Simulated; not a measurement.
**A decomposition energy, worked out: BaNbCu**

The calculation used an electronic-structure code, DFT PBE, scalar-relativistic, plane waves, PAW. Settings: cutoff 420 eV, Γ-centred meshes spaced at most about 0.3 Å⁻¹, and about 0.25 Å⁻¹ or finer for metals (2π included), Gaussian smearing. Cells run with spin keep no moment; the others have no spin polarisation.

Energies over the elements count from the elements' standard structures at the same level, with no fitted energy shifts.

These are static total energies at zero pressure.

A trial structure of BaNbCu (reached from: ZrAlCu type (Imma); relaxed: space group Imma (No. 74), a = 5.131 Å, b = 6.442 Å, c = 8.819 Å) has a formation energy of 0.510 eV/atom. At its composition the lowest mixture among the elements and 3 reference phases computed alike (others may be missing) consists of these:

```tsv
phase	source	ΔE_f (eV/atom)
Nb (solid)	element	0.000
BaCu (P6_3/mmc)	Materials Project	-0.084
```

Question: Write the balanced decomposition and find its energy per atom, per formula unit and per mole of formula units.

Answer: Balancing Ba, Nb and Cu gives BaNbCu → Nb + BaCu. The left side holds 3 atoms, and the products take 1/3 (Nb) and 2/3 (BaCu) of them. The mixture therefore lies at 1/3 × (0.000) + 2/3 × (-0.084) = -0.056 eV/atom. The reaction energy is -0.056 − (0.510) = -0.566 eV/atom. Times 3 atoms that is -1.698 eV per BaNbCu, and times 96.485 it is -164 kJ per mole of BaNbCu. Decomposition is downhill, so the trial structure is unstable against this mixture.
